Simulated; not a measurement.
CmRh3 (TiAl3-type structure)

Level of theory: DFT, PBE+U (U_eff = 4 eV on Cm 5f), scalar-relativistic, collinear spin; plane waves to 420 eV with PAW datasets, 6×6×6 k-mesh, Gaussian smearing of 0.05 eV; PAW files: the program's generated set soft_2.

```
Cm Rh
1.0
    -2.07157    2.07157    4.03353
     2.07157   -2.07157    4.03353
     2.07157    2.07157   -4.03353
Cm Rh
1 3
Direct
  0.00000 0.00000 0.00000
  0.50000 0.50000 0.00000
  0.75000 0.25000 0.50000
  0.25000 0.75000 0.50000
```

This is a trial structure made by placing the elements on a prototype's sites, so it needn't be the stable form.

Starting moments: Cm 7.4 μB on each such atom, all parallel.

The open shells were started in several ways at this geometry:
- carried from the relaxation
- from atoms, symmetry kept, no search for lower states
- from atoms, default search
- typed occupation matrices (real harmonics drawn at random), symmetry off
- typed occupation matrices (random orbitals), symmetry off
- from atoms, wider search

(1) Do they end in different states?

Answer:

(1) No. All 6 end within 0.5 meV/atom, with a gap of zero (metallic), spin moments Cm 6.76; Rh -0.26, -0.20 μB and occupations Cm1 up: 0.99 0.99 0.99 1.00 1.00 1.00 1.00; Cm1 down: 0.02 0.02 0.02 0.02 0.03 0.03 0.03.

These numbers lack spin–orbit coupling. Site moments are of spin, integrated over atomic spheres. The k-mesh is coarse, so small energy differences aren't converged.

Time and hardware: 7 of the runs behind this (inputs of 4 atoms) took 23 s to 3.5 min of wall time each (median 42 s), on 2 threads (processor not recorded). The program was a development build.
